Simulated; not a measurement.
ZrIr3:
Space group Pm-3m (No. 221); a = b = c = 3.911 Å, α = β = γ = 90.00°

| atom | site | symmetry | x | y | z |
|---|---|---|---|---|---|
| Zr | 1a | m-3m | 0.0000 | 0.0000 | 0.0000 |
| Ir | 3c | 4/mm.m | 0.0000 | 0.5000 | 0.5000 |

Relaxed with the unnamed program at the LDA level (PAW). Indices refer to the conventional cell of Pm-3m, a = b = c = 3.9107 Å, α = β = γ = 90.00°.

**Question.** Simulate the powder diffraction pattern (neutron, λ = 1.5401 Å; lines above 1 %) up to 2θ = 90°.

**Answer.** Simulated powder pattern, neutron, λ = 1.5401 Å (kinematic, ideal powder, no thermal factors, coherent scattering alone; the 30 strongest lines at most, above 1 %, up to 2θ = 90°):

```json
[
 {"2θ (°)": "22.71", "d (Å)": "3.911", "I/Imax (%)": "1.7", "hkl": "(100)"},
 {"2θ (°)": "32.34", "d (Å)": "2.765", "I/Imax (%)": "1.7", "hkl": "(110)"},
 {"2θ (°)": "39.88", "d (Å)": "2.258", "I/Imax (%)": "98", "hkl": "(111)"},
 {"2θ (°)": "46.38", "d (Å)": "1.955", "I/Imax (%)": "57", "hkl": "(200)"},
 {"2θ (°)": "52.25", "d (Å)": "1.749", "I/Imax (%)": "1.4", "hkl": "(210)"},
 {"2θ (°)": "57.67", "d (Å)": "1.597", "I/Imax (%)": "1.2", "hkl": "(211)"},
 {"2θ (°)": "67.69", "d (Å)": "1.383", "I/Imax (%)": "63", "hkl": "(220)"},
 {"2θ (°)": "72.42", "d (Å)": "1.304", "I/Imax (%)": "1.1", "hkl": "(221)+(300)"},
 {"2θ (°)": "81.55", "d (Å)": "1.179", "I/Imax (%)": "100", "hkl": "(311)"},
 {"2θ (°)": "86.02", "d (Å)": "1.129", "I/Imax (%)": "32", "hkl": "(222)"}
]
```

The first step of the workflow began from a Materials Project structure, measured or hypothetical; the Crystallography Open Database files this formula in space group No. 221, but the cells were not matched. Its standing as an ambient phase is unchecked. The LDA relaxation kept the symmetry of its start; of distortions, only those at the zone centre were tested. No spin polarisation was allowed. Scalar-relativistic: spin–orbit coupling is off unless named, which matters more the heavier the elements.

Potentials: the later of the program's two PAW sets.
